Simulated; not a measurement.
Na2BrCl (R-3m) from a database structure, relaxed with r2SCAN, was run under altered settings. All numbers are computed, without spin polarisation but where a row says otherwise.

```xyz
4
Lattice="2.0436 1.1799 6.6751 -2.0436 1.1799 6.6751 0.0000 -2.3598 6.6751" Properties=species:S:1:pos:R:3 pbc="T T T"
Na    0.0000    0.0000    5.0919
Na    0.0000    0.0000   14.9335
Br    0.0000    0.0000   10.0127
Cl    0.0000    0.0000    0.0000
```

The base run's other keys:
```yaml
kpoints:
  mp_grid: { grid: [4, 4, 4] }
hamiltonian:
  xc: hse06
scf:
  occupations: { method: fixed }
  n_extra_bands: 5
```

It takes 11 iterations with 1901 plane waves at 420 eV and 13 k points, and leaves a mean stress of +0.55 GPa. The gap over this mesh is 5.528 eV. It ran on 4 threads of Arm Neoverse N1 (shared host).

Outcomes, with energy and stress as changes against the base:
```csv
setting,outcome,ΔF (meV/atom),Δ mean stress (GPa),gap on the mesh (eV),iterations,wall time
"PBE hybrid, exx coeff 0.2, omega 0.2078 1/Å",converged,–,+0.1,5.277,11,25 s
"PBE hybrid, exx coeff 0.1, omega 0.5 1/Å",converged,–,+0.4,4.549,9,25 s
"PBE hybrid, exx coeff 0.35, omega 0.2078 1/Å",converged,–,-0.2,6.035,13,25 s
"PBE hybrid, exx coeff -0.2, omega 0.2078 1/Å",refused,–,–,–,–,0.04 s
scf.convergence.dr2_threshold: 0.0001,"converged, warned",0.0,0.0,5.528,12,25 s
```
A dash marks a value that wasn't obtained or can't be compared. Stress is positive in compression. The base took 24 s.

- PBE hybrid, exx coeff 0.2, omega 0.2078 1/Å. That is 20 % exact exchange, screened with ω = 0.2078 1/Å, against HSE06's 25 % screened at 0.208 1/Å. The mean stress moves by +0.1 GPa and the gap on the mesh by -0.251 eV (to 5.277). Totals of different functionals aren't comparable.
- PBE hybrid, exx coeff 0.1, omega 0.5 1/Å. That is 10 % exact exchange, screened with ω = 0.5 1/Å, against HSE06's 25 % screened at 0.208 1/Å. The mean stress moves by +0.4 GPa and the gap on the mesh by -0.979 eV (to 4.549). Totals of different functionals aren't comparable.
- PBE hybrid, exx coeff 0.35, omega 0.2078 1/Å. That is 35 % exact exchange, screened with ω = 0.2078 1/Å, against HSE06's 25 % screened at 0.208 1/Å. The mean stress moves by -0.2 GPa and the gap on the mesh by +0.508 eV (to 6.035). Totals of different functionals aren't comparable.
- PBE hybrid, exx coeff -0.2, omega 0.2078 1/Å. The program doesn't start. Error: invalid value for `hamiltonian.xc.exx.coeff`: must be finite and in (0, 1]; got -0.2
- scf.convergence.dr2_threshold: 0.0001. It converges in 12 iterations against the base's 11. Even so loose a threshold leaves the results unchanged here, which can't be counted on. Warned: force scf threshold loose.

Within 1 meV an atom, 0.1 GPa and 0.005 eV of the base stay: scf.convergence.dr2_threshold: 0.0001.

The runs are scalar-relativistic, without spin-orbit coupling.
